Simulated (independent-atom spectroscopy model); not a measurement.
# Electron backscattering and penetration of BaSb₂Au₂

Material: BaSb₂Au₂, density 9.592 g/cm³ (from a DFT-relaxed cell). Monte Carlo simulation with 6000 electron tracks, free-atom Dirac elastic cross sections and the Joy-Luo stopping power; no straggling, secondaries or channelling.

Beam tilt 70° from the normal.

| beam (keV) | backscatter coefficient | mean exit energy / beam energy | depth holding 99 % of tracks (nm) | median deposition depth (nm) | radius holding 90 % of exits (nm) |
| --- | --- | --- | --- | --- | --- |
| 7 | 0.66 | 0.83 | 180 | 42 | 100 |
| 15 | 0.67 | 0.85 | 590 | 150 | 310 |
| 30 | 0.69 | 0.86 | 1700 | 450 | 910 |

Run: 1.0 s of CPU time on 1 thread of Intel(R) Xeon(R) Processor @ 2.60GHz (shared host), peak memory 0.87 GiB.
